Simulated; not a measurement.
Trial structures of InI2Br

InI2Br was placed in 5 structures, taken from a database of computed structures, borrowed from other compounds or built from prototypes, and relaxed with PBEsol and then r2SCAN+rVV10, symmetry kept. Energies are static, from a final single point; gaps are the least over its mesh and special points. Computed values for non-magnetic cells; some structures come from databases, others from prototypes and may be hypothetical.

```json
{"start": "VO2F type (No. 9)", "ends in": "Cc", "volume (Å³/atom)": "34.58", "energy, r2SCAN+rVV10 (meV/atom)": "87", "gap, r2SCAN+rVV10 (eV)": "0.70", "shaken (PBEsol)": "returns (8 atoms)"}
{"start": "SnTe2Pb type (No. 166)", "ends in": "R-3m", "volume (Å³/atom)": "32.70", "energy, r2SCAN+rVV10 (meV/atom)": "378", "gap, r2SCAN+rVV10 (eV)": "0.02", "shaken (PBEsol)": "falls 3 meV"}
{"start": "YSi2Ni type (No. 63)", "ends in": "Cmcm", "volume (Å³/atom)": "50.44", "energy, r2SCAN+rVV10 (meV/atom)": "597", "gap, r2SCAN+rVV10 (eV)": "0.48", "shaken (PBEsol)": "not tested"}
{"start": "database cell P1 (8 atoms)", "ends in": "P1", "volume (Å³/atom)": "36.70", "energy, r2SCAN+rVV10 (meV/atom)": "0", "gap, r2SCAN+rVV10 (eV)": "2.08", "shaken (PBEsol)": "returns (8 atoms)"}
{"start": "NbCl2O type (No. 5)", "ends in": "Immm", "volume (Å³/atom)": "35.72", "energy, r2SCAN+rVV10 (meV/atom)": "61", "gap, r2SCAN+rVV10 (eV)": "1.06", "shaken (PBEsol)": "undecided on its mesh"}
```
Energies count from the lowest cell; the last column tells what a randomly displaced small cell does when relaxed without symmetry, which tests only the distortions that fit it.

Of the symmetric cells the lowest is the one started from database cell P1 (8 atoms), which ends in P1 (No. 1), 61 meV an atom below the next (NbCl2O type (No. 5)). Other structures, not tried here, could lie lower.

The falls are PBEsol's, in meV an atom on the shaken cell's own mesh; a cell that falls isn't a minimum, and its place in the table may change once it distorts.

The cells in order of energy (the first three):
- database cell P1 (8 atoms): P1, 36.70 Å³ an atom. In is surrounded by 2 Br at 2.72–2.74 Å and 4 I at 2.90–2.92 Å; In is surrounded by 2 Br at 2.73–2.74 Å and 4 I at 2.90–2.91 Å; I is surrounded by 2 In at 2.90–2.91 Å; I is surrounded by 2 In at 2.91–2.92 Å; Br is surrounded by 2 In at 2.73–2.74 Å; Br is surrounded by 2 In at 2.72–2.74 Å.
- NbCl2O type (No. 5): Immm, 35.72 Å³ an atom. Around In lie 2 Br at 2.74 Å and 4 I at 2.90 Å; around I lie 2 In at 2.90 Å; around Br lie 2 In at 2.74 Å.
- VO2F type (No. 9): Cc, 34.58 Å³ an atom. Around In lie 2 Br at 2.73–2.77 Å and 4 I at 2.90–2.94 Å; around I lie 2 In at 2.90–2.91 Å; around I lie 2 In at 2.92–2.94 Å; around Br lie 2 In at 2.73–2.77 Å.

The lowest symmetric cell:
```
CELL_PARAMETERS angstrom
7.03801 0.00107 0.02456
-3.50585 6.20850 -0.01878
-3.41968 -2.02834 6.70879
ATOMIC_POSITIONS crystal
In 0.58705 0.29355 0.87424
In 0.24940 0.62137 0.87172
I 0.43105 0.04017 0.12901
I 0.08907 0.21049 0.61937
I 0.75053 0.54142 0.62181
I 0.42247 0.87602 0.62388
Br 0.70145 0.66817 0.10509
Br 0.06798 0.39830 0.10337
```

No spin-orbit coupling is included; it can move band edges with weight on the heavy atoms by tenths of an eV.

Overlapping bands make a metal at that level, for which these meshes are coarse; small forces, stresses and energy differences are uncertain. A small overlap in a semilocal functional can be an artefact that a hybrid or GW lifts.

Wall times with 4 to 8 atoms in the input: r2SCAN+rVV10 single point (5 runs), 33 to 95 s each; PBEsol relaxation (9 runs), 47 s to 19 min each; r2SCAN+rVV10 relaxation (5 runs), 75 s to 6.6 min each. They ran on 2 to 4 threads of various AMD EPYC, Arm Neoverse and Intel Xeon processors. Launch command of the longest: `dft run input.yaml --threads 2 --pin off --max-ram 2211MiB --backend cpu --events-out ev --progress --plain --runs-dir out`. This isn't a like-for-like benchmark. The hosts were shared, so the times are rough. The program was a development build.
